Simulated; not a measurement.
# Settings and field gradients in CdSe with Au replacing Cd

Cell: a supercell of CdSe (wurtzite type, P6_3mc) built from a COD entry (the entry's cell lengths or inner coordinates differ somewhat from later room-temperature determinations), with all atoms left at the host's positions.

Space group P3m1 (No. 156); a = 8.6000, c = 14.0400 Å, γ = 120.00°.

| site | Wyckoff | site symmetry | x | y | z |
| --- | --- | --- | --- | --- | --- |
| Au | 1a | 3m. | 0.0000 | 0.0000 | 0.0000 |
| Cd2 | 1a | 3m. | 0.0000 | 0.0000 | 0.5000 |
| Cd3 | 3d | .m. | 0.0000 | 0.5000 | 0.0000 |
| Cd4 | 3d | .m. | 0.0000 | 0.5000 | 0.5000 |
| Cd9 | 3d | .m. | 0.1667 | 0.8333 | 0.2500 |
| Cd10 | 3d | .m. | 0.1667 | 0.8333 | 0.7500 |
| Cd15 | 1c | 3m. | 0.6667 | 0.3333 | 0.2500 |
| Cd16 | 1c | 3m. | 0.6667 | 0.3333 | 0.7500 |
| Se17 | 1a | 3m. | 0.0000 | 0.0000 | 0.1925 |
| Se18 | 1a | 3m. | 0.0000 | 0.0000 | 0.6925 |
| Se19 | 3d | .m. | 0.0000 | 0.5000 | 0.1925 |
| Se20 | 3d | .m. | 0.0000 | 0.5000 | 0.6925 |
| Se25 | 3d | .m. | 0.1667 | 0.8333 | 0.4425 |
| Se26 | 3d | .m. | 0.1667 | 0.8333 | 0.9425 |
| Se31 | 1c | 3m. | 0.6667 | 0.3333 | 0.4425 |
| Se32 | 1c | 3m. | 0.6667 | 0.3333 | 0.9425 |

One atom of each set is listed.

Reference run. Level of theory: DFT, PBE, plane waves and PAW, scalar-relativistic, 420 eV cutoff, Γ-centred 3×3×2 k-points, Fermi–Dirac smearing 0.01 eV, cell charge +1.

It gives V_zz (10²¹ V/m²) Au -4.76 (η 0.00), Se26 11.76 (η 0.57), Cd10 3.61 (η 0.01), among others. Each of these runs changes the input as listed (caps on SCF iterations aside):

A. scf.mixing.preconditioner: not typed → kerker_dos
B. kpoints.mp_grid.grid: [3, 3, 2] → [1, 1, 1]

**Question.** How does each run end, and how far do the gradients move?

**Answer.** 

```json
{"run": "A", "Au V_zz (η)": "-4.75 (0.00)", "Se26 V_zz (η)": "11.76 (0.57)", "Cd10 V_zz (η)": "3.61 (0.01)", "largest change of a gradient tensor, all atoms": "0.00", "note": "converged"}
{"run": "B", "Au V_zz (η)": "-9.11 (0.00)", "Se26 V_zz (η)": "7.22 (0.21)", "Cd10 V_zz (η)": "6.09 (0.01)", "largest change of a gradient tensor, all atoms": "8.93", "note": "converged; mesh coarser than the reference's"}
```

Run B moves them most, on Se18 (V_zz from -2.17 to 6.76); against its own size the tensor moves most on Se25 among sites above 0.3 (by 8.00, V_zz from 0.86 to 8.51).

On the reference run: The run isn't spin-polarised, and a state with spin may lie lower. The defect repeats with the cell of 32 atoms, so it feels its images: sites between two images don't show the values beside a lone defect, and zeros or small values of η there can come from the images' arrangement. Cd and Se carry a gradient in the pure host already, so the values there aren't the defect's effect alone. A uniform background compensates the cell's charge. The defect cell has no gap above 0.1 eV on its mesh, so the values can hang on the smearing and the k-mesh. Spin–orbit coupling is left out, which by the program's warning shifts gradients at and beside heavy atoms such as Au by some per cent, and by up to a factor of two. The neighbours have not yet relaxed around the defect (largest force 0.67 eV/Å), so a real crystal will differ.

Run times: 3 timed runs behind this (inputs of 32 atoms) needed 26 s to 2.6 min of wall time each, on 4 threads of Arm Neoverse V1. Launch command: `dft run input.yaml --threads 4 --pin off --max-ram 8192MiB --backend cpu --events-out ev --progress --plain --runs-dir out`. The machines were shared with other jobs. The program was a development build.
